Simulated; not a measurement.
ScGeCN:
```
CELL_PARAMETERS angstrom
      3.37899     0.00000     0.00000
     -1.68950     2.92629     0.00000
      0.00000     0.00000     5.28879
ATOMIC_POSITIONS crystal
  Sc 0.33333 0.66667 0.52620
  Ge 0.66667 0.33333 0.99923
  C  0.33333 0.66667 0.09267
  N  0.66667 0.33333 0.63189
```

PBEsol in a plane-wave PAW code gives a gap of 2.17 eV without spin–orbit coupling, maximum at K, minimum off the standard path, at k = (0.000, 0.445, -0.422) in fractions of the reciprocal vectors.

Question: What happens when spin–orbit coupling is switched on?

Answer: The gap shrinks by 0.01 eV, to 2.16 eV; maximum at K, minimum off the standard path, at k = (0.000, 0.443, -0.422) in fractions of the reciprocal vectors.

Space group P3m1. The start of the workflow was typed in or built on a structure type; neither database checked (COD, Materials Project) lists it. Its standing as an ambient phase is unchecked. The PBEsol relaxation kept the symmetry of its start; its stability against distortions is not shown here. No spin polarisation was allowed.

Potentials: the earlier of the program's two PAW sets. The files were generated under PBE; for other functionals the program regenerates the frozen cores, and for LDA and PBEsol the local potential too.
